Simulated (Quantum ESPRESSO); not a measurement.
```xyz
6
Lattice="4.0042 0.0000 0.0000 0.0000 4.0042 0.0000 0.0000 0.0000 9.6048" Properties=species:S:1:pos:R:3 pbc="T T T"
Bi     0.0000     2.0021     8.3878
Bi     2.0021     0.0000     1.2170
I      2.0021     0.0000     6.5360
I      0.0000     2.0021     3.0688
O      0.0000     0.0000     0.0000
O      2.0021     2.0021     0.0000
```
The cell comes from the Materials Project (a computed structure). It is BiIO in P4/nmm; whether this form has been observed was not checked. Stability against distortions was not tested. Forces on the atoms reach 0.31 eV/Å at this level. The layers lie 3.5 Å apart; this gap hangs on dispersion, and neither it nor the stacking was checked against the measured crystal.

A lattice sum over point charges, one formal value an element (Bi +3, I -1, O -2), with no Sternheimer factor, costs far less than a self-consistent run. Taken along the main axis of each site's self-consistent tensor, it gives:

```tsv
site	V along that axis, point charges (a.u.)
Bi (atoms 1, 2)	0.007
I (atoms 3, 4)	-0.008
O (atoms 5, 6)	0.006
```

Question: How do the values of a PBE PAW density (pw.x of a modified build of Quantum ESPRESSO, JTH datasets) with the all-electron reconstruction of Petrilli and co-workers compare?

Answer: 
| site | Vzz, PAW (a.u.) | PAW over point charges |
|---|---|---|
| Bi | -0.762 | -110 |
| I | -0.265 | 31 |
| O | -0.130 | -21 |
Along that axis the sign differs on Bi, O.  Cores are frozen. Against all-electron runs on small test molecules, this scheme's |Vzz| missed by −2 to +6 % on O. Bi, I had no test against all-electron runs. Spin–orbit coupling is left out, a limit on Bi, I.
